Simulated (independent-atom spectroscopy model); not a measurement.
# X-ray reflectivity of Sc / MgO

Model calculation of the specular X-ray reflectivity by Parratt recursion with Névot-Croce roughness and Henke factors; no beam divergence or background; θ is the grazing angle of incidence, not 2θ. Photon energy 8047.8 eV; layers from the top.

```csv
layer,density (g/cm³),thickness (nm),roughness of its top (nm)
Sc,2.65,12.9,0.21
MgO,3.58,substrate,0.94
```

```
θ (°)  log₁₀ R
  0.1    -0.03
 0.15    -0.05
  0.2    -0.09
 0.25    -0.21
  0.3    -1.83
 0.35    -1.47
  0.4    -1.66
 0.45    -2.03
  0.5    -2.57
 0.55    -3.05
  0.6    -2.95
 0.65    -2.83
  0.7    -2.87
 0.75    -3.06
  0.8    -3.35
 0.85    -3.67
  0.9    -3.76
 0.95    -3.68
    1    -3.65
 1.05    -3.72
  1.1    -3.88
 1.15    -4.08
  1.2    -4.23
 1.25    -4.26
  1.3    -4.24
 1.35    -4.26
  1.4    -4.34
 1.45    -4.45
  1.5    -4.57
 1.55    -4.65
  1.6    -4.68
 1.65    -4.70
  1.7    -4.75
 1.75    -4.81
  1.8    -4.89
 1.85    -4.96
  1.9    -5.02
 1.95    -5.06
    2    -5.10
 2.05    -5.15
```

The reflectivity stays below one half from 0.3° on. Away from its ends the grid shows 3 minima deeper than 0.02 in log₁₀ R, and log₁₀ R is -5.1 at 2.05°.
